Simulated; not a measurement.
Mo$_{2}$CCl$_{2}$:
```yaml
crystal:
  lattice:
    - [3.12934, 0.00000, 0.00000]
    - [-1.56467, 2.71009, 0.00000]
    - [0.00000, 0.00000, 38.00000]
  atoms:
    - { symbol: Cl, position: [0.00000, 0.00000, 0.42055] }
    - { symbol: Mo, position: [0.66667, 0.33333, 0.46970] }
    - { symbol: C, position: [0.00000, 0.00000, 0.50000] }
    - { symbol: Mo, position: [0.33333, 0.66667, 0.53030] }
    - { symbol: Cl, position: [0.00000, 0.00000, 0.57945] }
```
The layer is periodic in x and y and isolated along z.

Relaxed with PBE. Special points in fractions of this cell's reciprocal vectors: Γ (0.000, 0.000, 0.000); M (0.500, 0.000, 0.000); K (0.333, 0.333, 0.000).

List the band energies nearest the Fermi level at these points for the unnamed program at the PBE with spin–orbit coupling level (PAW).

In eV from the Fermi level; about four levels below and three above (degenerate sets whole), none deeper than 8.9 eV; points with the same levels are listed once.

```csv
k,below,above
Γ,-0.56 -0.56 -0.47 -0.47,1.15 1.15 1.17 1.17
M,-3.43 -3.43 -3.21 -3.21,0.76 0.76 0.94 0.94
K,-1.66 -1.66 -1.56 -1.56,0.42 0.42 0.72 0.72 0.72 0.72
```

Space group P-3m1 (M2XT2 MXene (hcp sites)-type). The layer was typed in or built on a layer type; whether it exists free-standing was not checked. The PBE relaxation kept the symmetry of its start; whether a distortion lowers the energy is not shown. No spin polarisation was allowed.

Potentials: the later of the program's two PAW sets.
